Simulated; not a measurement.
Input file for the program:

Input:
```yaml
crystal:
  lattice:
    - [3.7956734167, 0.0, 0.0]
    - [0.0, 3.7956734167, 0.0]
    - [0.0, 0.0, 3.7956734167]
  atoms:
    - { symbol: Tb, position: [0.0, 0.0, 0.0] }
    - { symbol: Tl, position: [0.5, 0.5, 0.5] }
kpoints:
  mp_grid: { grid: [11, 11, 11] }
hamiltonian:
  xc: r2scan
  pseudopotentials: { kind: paw }
magnetization: { spin_polarized: true }
scf:
  occupations: { method: gaussian, width: 0.1 }
relax:
  f_tol: 0.01
  max_steps: 60
  cell: { stress_tol: 0.008 }
output: { eigenvalues: true, populations: true }
```

Output (shortened):

```
Tb: projections on atomic orbitals take those of the free atom [Kr 4d10] 4f9 5s2 5p6 5d0 6s2, of charge +0.00 (hamiltonian.pseudopotentials.projection_atoms) …
Pseudopotential: Tb, paw, valence charge 19
Pseudopotential: Tl, paw, valence charge 13
Functional definition: r2SCAN
Crystal: 2 atoms, lattice volume = 54.685 Å³
Basis set: ecut = 500 eV, 1357 PW (Γ), exchange–correlation on 120×120×120 points (64 copies of the dense FFT grid, shifted against one another)
Bands: 24, of which v1, the nominal top of the filled ones, is band 16 counted from 1 (15 counted from 0)
Symmetry: 48 space group operations
Space group: Pm-3m (ITA 221), of the structure as read, at distance tolerance 3.8e-5 Å
k-points: 56 of 1331
Mixer restart at iter 1: flushing history
spin=Collinear: Kerker preconditioning applied to the charge; magnetization (m = ρ↑ − ρ↓) channel mixes plain (no charge-response kernel on spin).
Mixer restart at iter 2: flushing history
Mixer restart at iter 4: flushing history
Mixer restart at iter 13: flushing history
Mixer restart at iter 14: flushing history
Mixer restart at iter 15: flushing history
SCF 1 converged in 25 iterations: F = -21416.419733 eV  dr2 = 3.07e-8
relax step   1: F+E_penalty+E_count = -21416.41973257 eV  Δ(F+E_penalty+E_count) = +0.000e0 eV  max|allowed force component| = 0.0 eV/Å  Δτ_max = 0.0000 Å  P = -0.132 GPa  Ω = 54.685 Å³  (25 SCF iters, dr2 threshold 1.00e-7 eV, accepted)
Crystal: 2 atoms, lattice volume = 54.515 Å³
Starting moments: … on 2 of 2 sites; this step starts from the density that it was given
spin=Collinear: Kerker preconditioning applied to the charge; magnetization (m = ρ↑ − ρ↓) channel mixes plain (no charge-response kernel on spin).
SCF 2 converged in 9 iterations: F = -21416.419807 eV  dr2 = 1.23e-8
relax step   2: F+E_penalty+E_count = -21416.41980746 eV  Δ(F+E_penalty+E_count) = -7.489e-5 eV  max|allowed force component| = 0.0 eV/Å  Δτ_max = 0.0000 Å  P = +0.042 GPa  Ω = 54.515 Å³  energy of the carried Pulay correction = +2.704e-5 eV  (9 SCF iters, …
Crystal: 2 atoms, lattice volume = 54.556 Å³
spin=Collinear: Kerker preconditioning applied to the charge; magnetization (m = ρ↑ − ρ↓) channel mixes plain (no charge-response kernel on spin).
SCF 3 converged in 8 iterations: F = -21416.419806 eV  dr2 = 1.86e-9
relax step   3: F+E_penalty+E_count = -21416.41980632 eV  Δ(F+E_penalty+E_count) = +1.141e-6 eV  max|allowed force component| = 0.0 eV/Å  Δτ_max = 0.0000 Å  P =  0.000 GPa  Ω = 54.556 Å³  energy of the carried Pulay correction = +2.048e-5 eV  (8 SCF iters, …
Crystal: 2 atoms, lattice volume = 54.556 Å³
spin=Collinear: Kerker preconditioning applied to the charge; magnetization (m = ρ↑ − ρ↓) channel mixes plain (no charge-response kernel on spin).
SCF 4 converged in 12 iterations: F = -21416.419785 eV  dr2 = 1.54e-13
relax step   4: F+E_penalty+E_count = -21416.41978488 eV  Δ(F+E_penalty+E_count) = +2.144e-5 eV  max|allowed force component| = 0.0 eV/Å  Δτ_max = 0.0000 Å  P =  0.000 GPa  Ω = 54.556 Å³  stress off target by 4.87e-4 GPa  SCF on the basis re-selected at this …
the relaxation's final electronic state is not compared with the one that a single-point calculation of its input finds at the relaxed geometry …
SCF converged after 12 iterations
Stability not checked (another_mixer)
Magnetization: 6.2311 μB (19.1156 up, 12.8844 down)
Absolute magnetization: 6.4199 μB (∫|ρ↑−ρ↓|, with the PAW one-centre terms)
Spin contamination: 0.0698 ħ² per cell (⟨S²⟩ above its minimum at these occupations)
Per-site moments (μB) at R_I (Å): [(6.129766803863933, 1.3548840830001052), (-0.06122853988367527, 1.3548840830001052)]
Free energy (F): -21416.419785 eV
Harris-Foulkes:  -21416.419785 eV  (|F-HF|=7.28e-12)
Internal energy: -21416.403109 eV  (E = F + TS)
E sigma→0 (E₀):  -21416.411447 eV
Entropy (-TS):   -0.016676 eV (-8.338 meV/atom)
Fermi energy:    13.271744 eV
--- Per-component energies (eV) ---
  E_band       = 6.494720
  E_kinetic    = 690.161854
  E_local      = -3560.416601  (includes V_loc(G=0)·N_el)
  E_nonlocal   = 974.794375
  E_hartree    = 1411.693780
  E_xc         = -399.146266
  E_vxc        = -383.890703  (∫ρ·V_xc dr)
  E_paw        = -16928.244996  (= ΣΔE_a)
  E_vpaw       = -562.645955  (= ΣTr[D̂ρ^β])
  E_aug_tail   = 0.000016  (compensation charges beyond the density's cutoff)
  E_vtau       = 25.104198  (kinetic-family band-sum trace: ∫τ·v_τ [+ j·A + Jᵃ·Aᵃ] dr)
  E_ewald      = -3606.703858
  E_core_change = 1.458587  (= ΣΔE_core)
  E_smearing   = -0.016676  (= −TS)
  E_closure    = 0.000000  (closes the sum)
  Σ components = -21416.419785   (vs F -21416.419785, Δ=0.00e0)
--- Forces (eV/Å), atoms counted from 1 ---
  atom   1  Tb     0.00000000     0.00000000     0.00000000
  atom   2  Tl     0.00000000     0.00000000     0.00000000
  max |Σ_I F_I| component: 0.0 eV/Å
--- Stress (GPa, compression-positive) ---
       -0.000487       0.000000       0.000000
        0.000000      -0.000487       0.000000
        0.000000       0.000000      -0.000487
  P = ⅓ Tr σ = -0.0005 GPa (-0.005 kbar)
--- Band table (eV; the first three rows and the last of 112) ---
  k-point 0 ↑: bands = ["-35.4803", "-11.3062", "-11.3062", "-11.3062", "0.9936", "0.9936", "1.2400", "1.2400", "1.2400", "3.7862", "7.4010", "7.4010", "7.4010", "7.4174", "7.4174", "7.4174", "8.6496", "12.5776", "12.5776", "16.5784", "16.5784", "16.5784", "17.0782", "17.0782"]
  k-point 1 ↑: bands = ["-35.4795", "-11.3259", "-11.3050", "-11.3050", "0.9970", "1.0160", "1.2354", "1.2354", "1.2413", "3.8975", "7.4007", "7.4026", "7.4026", "7.4135", "7.4197", "7.4197", "8.6501", "12.4995", "12.5884", "15.9108", "15.9119", "15.9119", "17.0702", "17.8307"]
  k-point 2 ↑: bands = ["-35.4774", "-11.3781", "-11.3017", "-11.3017", "1.0061", "1.0756", "1.2230", "1.2230", "1.2448", "4.2242", "7.4000", "7.4042", "7.4067", "7.4067", "7.4266", "7.4266", "8.6515", "12.0021", "12.6182", "15.1627", "15.1627", "15.3845", "17.0490", "18.8512"]
  k-point 55 ↓: bands = ["-32.2123", "-9.1851", "-9.1851", "-9.1848", "1.1033", "1.1128", "1.1128", "1.4505", "1.4505", "8.1599", "10.7265", "10.7265", "11.0164", "12.4409", "13.4197", "13.4208", "13.4208", "14.5269", "14.5306", "14.5306", "18.3077", …
--- Relaxed structure (3 steps of the walk, 3 accepted, 1 SCFs on fresh bases) ---
  F+E_penalty+E_count = -21416.41978488 eV   max|allowed force component| = 0.0 eV/Å   (the final SCF, on the basis selected at the relaxed cell)
  cell:  # Å, volume = 54.5560 Å³
    - [3.7926918305010915, 0.0, 0.0]
    - [0.0, 3.7926918305010915, 0.0]
    - [0.0, 0.0, 3.7926918305010915]
  atoms:
    - { symbol: Tb, position: [0.0, 0.0, 0.0] }
    - { symbol: Tl, position: [0.49999999999999994, 0.49999999999999994, 0.49999999999999994] }
--- Löwdin populations: 2 sites ---
  site symbol       q [e]    m [muB]
     0     Tb     18.7911     6.2807
     1     Tl     13.1431    -0.0909
  spilling = 0.002055 (of n_electrons = 32.000000)
```

Cost: very roughly 2.8 core-minutes on shared cores.

The workflow started from a Materials Project entry (that database holds measured and hypothetical structures alike); the Crystallography Open Database files this formula in space group No. 221, but the cells were not matched. Its standing as an ambient phase is unchecked. Symmetry was held in the r²SCAN relaxation; whether a distortion lowers the energy is not shown. The run started spin-polarised, from site moments left out of the input above, and ended ferromagnetic, the only order run, not a proven ground state. The cell computed holds one magnetic atom, so no antiferromagnetic order was within reach. The 4f shell is in the valence, and the state reached may lie above the lowest one. No Hubbard U is applied. Scalar-relativistic: spin–orbit coupling is off unless named, which matters more the heavier the elements.

Potentials: the later of the program's two PAW sets.

The program is a plane-wave DFT code.
